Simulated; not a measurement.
Input:

Input:
```yaml
crystal:
  lattice:
    - [2.7530234317, 0.0, 0.0]
    - [-1.3765117158, 2.384188229, 0.0]
    - [0.0, 0.0, 4.3637688767]
  atoms:
    - { symbol: Re, position: [0.6666666667, 0.3333333333, 0.5] }
    - { symbol: Os, position: [0.0, 0.0, 0.0] }
kpoints:
  mp_grid: { grid: [17, 17, 9] }
  band_path:
    path:
      - [[0.0, 0.0, 0.0], [0.5, 0.0, 0.0], [0.3333333333, 0.3333333333, 0.0], [0.0, 0.0, 0.0], [0.0, 0.0, 0.5], [0.5, 0.0, 0.5], [0.3333333333, 0.3333333333, 0.5], [0.0, 0.0, 0.5]]  # Γ-M-K-Γ-A-L-H-A
      - [[0.5, 0.0, 0.5], [0.5, 0.0, 0.0]]  # L-M
      - [[0.3333333333, 0.3333333333, 0.5], [0.3333333333, 0.3333333333, 0.0]]  # H-K
    npoints: 12
hamiltonian:
  xc: r2scan
  pseudopotentials: { kind: paw }
scf:
  n_extra_bands: 8
  convergence: { dr2_threshold: 0.0000000001 }
  occupations: { method: gaussian, width: 0.1 }
checkpoint: { write: metal.run }
output:
  forces: true
  stress: true
  eigenvalues: true
  cutoff_correction: 700 eV
  dos:
    e_range: [-15.0, 12.0]
    de: 0.05
    nscf_kmesh: { grid: [26, 26, 14] }
    projected: { site_lists: { cell: [Os, Re] } }
```

Output (shortened):

```
Pseudopotential: Re, paw, valence charge 15
Pseudopotential: Os, paw, valence charge 16
Functional definition: r2SCAN
Crystal: 2 atoms, lattice volume = 28.643 Å³
Basis set: ecut = 500 eV, 711 PW (Γ), exchange–correlation on 96×96×128 points (64 copies of the dense FFT grid, shifted against one another)
Bands: 24, of which v1, the nominal top of the filled ones, is band 16 counted from 1 (15 counted from 0)
Symmetry: 12 space group operations
Space group: P-6m2 (ITA 187), of the structure as read, at distance tolerance 3.1e-5 Å
k-points: 165 of 2601 (time reversal used)
SCF iter   1: F=—  HF=-22278.583652 eV  |F-HF|=—  |Δ(HF+E_count)|=         —  Δρ=1.25e-2  dr2=4.94e-2  dr2_τ=9.88e-2  ethr=1.77e-3  ⟨swp⟩=5.6  Hψ=18120  notcnv=0  defer=48
preconditioner: auto → none
SCF iter   2: F=—  HF=-22278.625552 eV  |F-HF|=—  |Δ(HF+E_count)|=   4.19e-2  Δρ=6.65e-3  dr2=4.21e-3  dr2_τ=3.71e-3  ethr=1.59e-4  ⟨swp⟩=1.5  Hψ=5485  notcnv=0  defer=580
SCF iter   3: F=—  HF=-22278.630044 eV  |F-HF|=—  |Δ(HF+E_count)|=   4.49e-3  Δρ=3.31e-3  dr2=2.19e-3  dr2_τ=3.61e-4  ethr=1.36e-5  ⟨swp⟩=2.0  Hψ=4634  notcnv=0  defer=580
SCF iter   4: F=—  HF=-22278.631392 eV  |F-HF|=—  |Δ(HF+E_count)|=   1.35e-3  Δρ=4.11e-4  dr2=1.68e-5  dr2_τ=1.08e-5  ethr=7.06e-6  ⟨swp⟩=2.0  Hψ=4577  notcnv=0  defer=580
SCF iter   5: F=—  HF=-22278.631434 eV  |F-HF|=—  |Δ(HF+E_count)|=   4.25e-5  Δρ=1.14e-4  dr2=1.94e-6  dr2_τ=4.95e-7  ethr=5.43e-8  ⟨swp⟩=2.0  Hψ=5318  notcnv=0  defer=580
SCF iter   6: F=—  HF=-22278.631430 eV  |F-HF|=—  |Δ(HF+E_count)|=   4.40e-6  Δρ=2.20e-5  dr2=1.22e-7  dr2_τ=3.15e-8  ethr=6.26e-9  ⟨swp⟩=2.3  Hψ=5096  notcnv=0  defer=580
SCF iter   7: F=—  HF=-22278.631430 eV  |F-HF|=—  |Δ(HF+E_count)|=   1.06e-7  Δρ=1.03e-5  dr2=7.61e-8  dr2_τ=4.24e-9  ethr=3.92e-10  ⟨swp⟩=2.6  Hψ=5557  notcnv=0  defer=580
SCF iter   8: F=—  HF=-22278.631430 eV  |F-HF|=—  |Δ(HF+E_count)|=   2.51e-9  Δρ=3.19e-6  dr2=4.73e-9  dr2_τ=7.17e-11  ethr=2.46e-10  ⟨swp⟩=1.0  Hψ=3382  notcnv=0  defer=580
SCF iter  10: F=-22278.631430 eV  HF=-22278.631430 eV  |F-HF|=0.00e0  |Δ(HF+E_count)|=  1.20e-10  Δρ=1.10e-7  dr2=1.69e-12  dr2_τ=1.81e-13  ethr=1.00e-12  ⟨swp⟩=8.4  Hψ=15647  notcnv=0
SCF 1 converged in 10 iterations: F = -22278.631430 eV  dr2 = 1.69e-12
NSCF: frozen V_eff on 111 k-points
NSCF: frozen V_eff on 560 k-points
SCF converged after 10 iterations
Free energy (F): -22278.631430 eV
Harris-Foulkes:  -22278.631430 eV  (|F-HF|=0.00e0)
Internal energy: -22278.625245 eV  (E = F + TS)
E sigma→0 (E₀):  -22278.628338 eV
Entropy (-TS):   -0.006185 eV (-3.092 meV/atom)
Estimated correction to a cutoff of 700 eV: -0.003929 eV
Fermi energy:    24.832602 eV
--- Per-component energies (eV) ---
  E_band       = -169.300185
  E_kinetic    = 1105.001276
  E_local      = -1548.752486  (includes V_loc(G=0)·N_el)
  E_nonlocal   = 47.695471
  E_hartree    = 602.243332
  E_xc         = -640.220144
  E_vxc        = -655.344465  (∫ρ·V_xc dr)
  E_paw        = -17728.125877  (= ΣΔE_a)
  E_vpaw       = -358.530306  (= ΣTr[D̂ρ^β])
  E_aug_tail   = -0.000170  (compensation charges beyond the density's cutoff)
  E_vtau       = 36.143824  (kinetic-family band-sum trace: ∫τ·v_τ [+ j·A + Jᵃ·Aᵃ] dr)
  E_ewald      = -4115.610764
  E_core_change = -0.855883  (= ΣΔE_core)
  E_smearing   = -0.006185  (= −TS)
  E_closure    = 0.000000  (closes the sum)
  Σ components = -22278.631430   (vs F -22278.631430, Δ=0.00e0)
  [band-id]    e_kinetic+e_local+e_nonlocal+2·e_hartree+e_vxc+e_vpaw+e_augmentation_tail+e_vtau = -169.300192   (vs E_band -169.300185, Δ=-6.37e-6)
--- Forces (eV/Å), atoms counted from 1 ---
  atom   1  Re     0.00000000     0.00000000     0.00000000
  atom   2  Os     0.00000000     0.00000000     0.00000000
  max |Σ_I F_I| component: 1.85e-17 eV/Å
--- Stress (GPa, compression-positive) ---
       -0.000246       0.000000       0.000000
        0.000000      -0.000246       0.000000
        0.000000       0.000000      -0.001881
  P = ⅓ Tr σ = -0.0008 GPa (-0.008 kbar)
--- Band table (eV; the first three rows and the last of 165) ---
  k-point 0: bands = ["-63.4173", "-57.1688", "-22.3640", "-21.8490", "-21.8490", "-18.4154", "-17.9124", "-17.9124", "13.9419", "17.3017", "22.2430", "22.2430", "22.6682", "23.5139", "23.5139", "23.9413", "23.9413", "25.1965", "27.6103", "27.6103", …
  k-point 1: bands = ["-63.4173", "-57.1690", "-22.3531", "-21.8487", "-21.8487", "-18.4317", "-17.9127", "-17.9127", "14.1034", "17.3206", "22.1658", "22.1658", "22.5657", "23.3259", "23.3259", "24.2461", "24.2461", "24.7224", "27.6349", "27.6349", …
  k-point 2: bands = ["-63.4171", "-57.1693", "-22.3253", "-21.8481", "-21.8481", "-18.4731", "-17.9136", "-17.9136", "14.5686", "17.3397", "22.0289", "22.0289", "22.2859", "23.0155", "23.0155", "23.6651", "24.8436", "24.8436", "27.6408", "27.6408", …
  k-point 164: bands = ["-63.3491", "-57.0729", "-22.4377", "-22.3345", "-22.1812", "-18.6432", "-18.5215", "-18.3398", "19.2044", "19.3633", "20.2027", "20.4250", "21.5939", "22.1747", "24.0641", "24.4774", "27.1440", "27.8281", "33.2134", "33.9449", …
```

Cost: about 70 core-seconds (a rough figure) on shared cores.

The workflow started from a Materials Project entry (that database holds measured and hypothetical structures alike); the Crystallography Open Database copy checked does not list it. With Re and Os taken as one species the cell has the higher symmetry P6_3/mmc, so it may be an ordered model of a mixed-site phase. Whether it is the stable phase at ambient conditions was not checked. The cell was relaxed with r²SCAN under the symmetry of its start; its stability against distortions is not shown here. No spin polarisation was allowed. Spin–orbit coupling is left out wherever it is not named.

Potentials: the later of the program's two PAW sets.

The program is a plane-wave DFT code.
